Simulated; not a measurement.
CdS (wurtzite, P6_3mc), PBEsol in a plane-wave PAW code. The conduction-band minimum lies at Γ, with 1 equivalent valley. Second derivatives d²E/dk² of the lowest band at one valley (eV·Å²), along Cartesian directions:

```csv
direction,d²E/dk²
[100],62.63
[010],62.63
[001],66.92
[110],62.63
[101],64.80
[011],64.80
```

Question: Find the principal effective masses, the density-of-states mass and the conductivity mass.

Answer: Off-diagonal terms follow from H_xy = H[110] − (H_xx + H_yy)/2, and m*/mₑ = 7.620 eV·Å² over each eigenvalue: 0.11, 0.12, 0.12. One valley's DOS mass (m₁m₂m₃)^(1/3) = 0.12, conductivity mass 3/(Σ 1/mᵢ) = 0.12 mₑ.

Question: What effective density of states Nc follows at 300 K for parabolic valleys?

Answer: Nc = 2.509e19 × 1 × (0.12)^(3/2) ≈ 1.0e18 cm⁻³.

The cell was relaxed with PBEsol under the symmetry of its start. Scalar-relativistic: spin–orbit coupling is off unless named, which matters more the heavier the elements.

Potentials: the earlier of the program's two PAW sets. The files were generated under PBE; for other functionals the program regenerates the frozen cores, and for LDA and PBEsol the local potential too.

Edges and masses are those of Kohn–Sham bands, whose gap is no quasiparticle gap.
